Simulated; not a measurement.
Sn (diamond) was relaxed and computed twice (plane waves, PAW), once with LDA and once with PBEsol.

```csv
,run 1,run 2
cell,"a = b = c = 6.4737 Å, α = β = γ = 90.00°","a = 6.541 Å, b = 6.541 Å, c = 6.541 Å, α = 90.00°, β = 90.00°, γ = 90.00°"
B₀ by P(V) fit (GPa),44.6,41.3
K_Hill (GPa),44.7,41.4
G_Hill (GPa),22.7,21.3
"highest Γ mode, no LO–TO term (cm⁻¹)",185,181
Θ_D (K),203,197
```

**Question.** Which run used which functional?

**Answer.** Run 1 is LDA, run 2 is PBEsol.

Not the usual ambient phase: Sn, diamond. All cells were relaxed under the symmetry of their starts (and spin orders); stability against distortions was not tested throughout. Spin–orbit coupling is left out wherever it is not named.

Potentials: the earlier of the program's two PAW sets. The files were generated under PBE; for other functionals the program regenerates the frozen cores, and for LDA and PBEsol the local potential too.

The program is a plane-wave DFT code.
